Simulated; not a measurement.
Molecular dynamics on a 1×1×1 supercell (8 atoms) of InAgSeS (I2_12_12_1), relaxed with r2SCAN. Forces come from PBEsol: a Langevin thermostat at fixed volume, 300 K, steps of 2 fs. Computed, non-magnetic; the trajectory is short and the cell small, so nothing here is a converged average.

```yaml
crystal:
  lattice:
    - [-2.9645956832, 3.0469460495, 5.8081752768]
    - [2.9645956832, -3.0469460495, 5.8081752768]
    - [2.9645956832, 3.0469460495, -5.8081752768]
  atoms:
    - { symbol: In, position: [0.1255535132, 0.3755535132, 0.75] }
    - { symbol: In, position: [0.3744464868, 0.1244464868, 0.25] }
    - { symbol: Ag, position: [0.6429278539, 0.8929278539, 0.75] }
    - { symbol: Ag, position: [0.8570721461, 0.6070721461, 0.25] }
    - { symbol: Se, position: [0.25, -0.0038624518, 0.7461375482] }
    - { symbol: Se, position: [0.75, 0.5038624518, 0.7538624518] }
    - { symbol: S, position: [0.479337337, 0.75, 0.229337337] }
    - { symbol: S, position: [0.020662663, 0.25, 0.270662663] }
kpoints:
  mp_grid: { grid: [4, 4, 4] }
hamiltonian:
  xc: pbesol
scf:
  occupations: { method: fermi_dirac, width: 0.026 }
md:
  ensemble: nvt_langevin
  temperature: 300
  timestep: 2.0
  n_steps: 40
  initial_velocities: maxwell_boltzmann
  seed: 7695
```

Run as `dft run input.yaml --threads 4 --pin off --max-ram 4608MiB --backend cpu --events-out ev --progress --plain --runs-dir out`. It ended after 7.6 min on 4 threads of Arm Neoverse N1 (shared host); peak host memory 1.1 GiB.

```tsv
step	t (fs)	T (K)	free energy F from step 0 (meV/atom)	kinetic energy (meV/atom)	largest force (eV/Å)
0	0	262	0.0	33.9	0.28
1	2	272	-0.3	35.2	0.29
2	4	284	-0.3	36.7	0.33
3	6	302	0.2	39.1	0.38
4	8	295	1.1	38.1	0.44
5	10	278	2.2	36.0	0.48
6	12	292	3.5	37.7	0.53
7	14	280	5.1	36.2	0.59
8	16	271	6.9	35.0	0.69
9	18	280	9.0	36.2	0.82
10	20	255	11.1	33.0	0.94
11	22	197	12.9	25.5	1.04
12	24	218	14.6	28.1	1.12
13	26	210	16.2	27.2	1.19
14	28	223	17.7	28.8	1.25
15	30	220	19.1	28.4	1.30
16	32	223	20.1	28.8	1.34
17	34	207	20.8	26.8	1.35
18	36	187	21.3	24.1	1.36
19	38	205	21.5	26.5	1.34
20	40	189	21.5	24.5	1.31
21	42	222	21.3	28.7	1.27
22	44	234	21.1	30.2	1.21
23	46	239	20.5	30.9	1.13
24	48	241	20.1	31.2	1.05
25	50	236	19.7	30.5	0.98
26	52	215	19.4	27.8	0.91
27	54	204	19.3	26.3	0.85
28	56	195	19.3	25.3	0.80
29	58	214	19.4	27.7	0.79
```

The temperature starts at 262 K, is lowest at step 18 (187 K, 36 fs) and ends at 214 K. The thermostat hasn't had time to restore it. The first value is 7/8 of the setting, since velocities are drawn without the motion of the centre of mass and T is counted over all atoms. By the last step the atoms have moved 0.11 Å in the root mean square, the drift of the whole cell taken out, 0.15 Å at most. The job's limit cut the run after 29 of 40 steps.

Positions (Å) and forces (eV/Å) at step 29:
```
In   3.059   1.545  -1.436    -0.259   0.075   0.342
In  -0.009   1.385   1.460     0.098   0.494   0.189
Ag   3.001   1.569   4.517    -0.138  -0.345  -0.031
Ag  -0.062   1.627   6.997     0.251  -0.518   0.206
Se   1.373   2.967  -2.864     0.349   0.088  -0.035
Se   1.569   3.037   2.965    -0.227  -0.264  -0.707
S    1.577  -0.057   5.848    -0.325  -0.220   0.035
S    1.463   0.025  -0.049     0.250   0.689   0.001
```
